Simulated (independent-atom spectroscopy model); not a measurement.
**Microprobe k-ratios of SnF₂**

Material: SnF₂, density 4.788 g/cm³ (from a cell in the Crystallography Open Database). k-ratios are calculated against notional pure-element standards by Monte Carlo with 8000 tracks; absorption is included, secondary fluorescence is not, and H to Be give no line. Absorption of lines under 1 keV comes from tables that are poor there, so their k-ratios are uncertain by tens of per cent; lines near an edge of the matrix are ill-defined too.

Beam 15 keV at normal incidence, take-off angle 40°.

| line | mass share (%) | k-ratio | k / mass fraction | escaping fraction | mean depth (nm) |
| --- | --- | --- | --- | --- | --- |
| Sn Lα | 75.7 | 0.701 | 0.93 | 0.91 | 330 |
| F Kα | 24.3 | 0.0834 | 0.34 | 0.21 | 400 |

Run: 0.69 s of CPU time on 1 thread of Intel(R) Xeon(R) Processor @ 2.60GHz (shared host), peak memory 0.87 GiB. The time includes the standards where they had not yet been cached.
